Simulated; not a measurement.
NaCuSe in space group P4/nmm (No. 129; Se on 2c, Na on 2c, Cu on 2b) at seven volumes, PBE (plane waves, PAW), shape and atoms relaxed at each. One row is withheld.

```json
[
 {"V (Å³/atom)": "17.583", "P (GPa)": "4.90"},
 {"V (Å³/atom)": "18.163", "P (GPa)": "2.95"},
 {"V (Å³/atom)": "18.743", "P (GPa)": "1.33"},
 {"V (Å³/atom)": "19.323", "P (GPa)": "-0.01"},
 {"V (Å³/atom)": "19.902", "P (GPa)": "?"},
 {"V (Å³/atom)": "20.482", "P (GPa)": "-1.96"},
 {"V (Å³/atom)": "21.062", "P (GPa)": "-2.58"}
]
```

Question: Fit the shown pressures and predict the withheld one.

Answer: P = (3/2)B₀(x^(7/2) − x^(5/2))[1 + (3/4)(B′ − 4)(x − 1)] with x = (V₀/V)^(2/3). Least squares on the six rows gives V₀ = 19.324 Å³/atom, B₀ = 39.3 GPa, B′ = 5.99. At V = 19.902, x = 0.9805 and P = -1.06 GPa. The run itself gave -1.10 GPa.

The workflow started from an entry of the Crystallography Open Database (COD). Whether it is the stable phase at ambient conditions was not checked. The cell was relaxed with PBE under the symmetry of its start; its stability against distortions is not shown here. No spin polarisation was allowed.

Potentials: the later of the program's two PAW sets.
